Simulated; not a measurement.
ZrO₂:
```cif
data_O8Zr4
_chemical_formula_sum 'Zr4 O8'
_space_group_name_H-M_alt 'P21/c'
_space_group_IT_number 14
_space_group_name_Hall '-P 2ybc'
_cell_length_a 5.15422
_cell_length_b 5.22566
_cell_length_c 5.33152
_cell_angle_alpha 90.000
_cell_angle_beta 99.410
_cell_angle_gamma 90.000
loop_
_atom_site_label
_atom_site_type_symbol
_atom_site_symmetry_multiplicity
_atom_site_Wyckoff_symbol
_atom_site_fract_x
_atom_site_fract_y
_atom_site_fract_z
_atom_site_occupancy
Zr1 Zr 4 e 0.27613 0.04215 0.20974 1
O1 O 4 e 0.06874 0.33269 0.34480 1
O2 O 4 e 0.55030 0.25725 0.02218 1
```

Relaxed at zero pressure with plane-wave PAW r²SCAN.

**Question.** The volume is lowered by 9 % and shape and atoms relax at that volume. What pressure results, and how do the axes share the change?

**Answer.** 14.7 GPa; a -3.7 %, b -0.2 %, c -6.0 %; the energy rises by 47 meV/atom.

**Question.** The gap sampled on the k-mesh is 4.16 eV before. And after?

**Answer.** 4.82 eV.

**Question.** Give the new structure.

**Answer.** 
Space group P2₁/c (No. 14); a = 4.965 Å, b = 5.217 Å, c = 5.010 Å, α = 90.00°, β = 96.56°, γ = 90.00°

```tsv
atom	site	symmetry	x	y	z
Zr	4e	1	0.2749	0.0368	0.2165
O	4e	1	0.0974	0.3830	0.2982
O	4e	1	0.5555	0.2613	0.0095
```

The phase is kept; no other phase was compared at this pressure.

Space group P2_1/c. The r²SCAN relaxation kept the symmetry of its start. No spin polarisation was allowed. Scalar-relativistic: spin–orbit coupling is off unless named, which matters more the heavier the elements.

Potentials: the later of the program's two PAW sets.
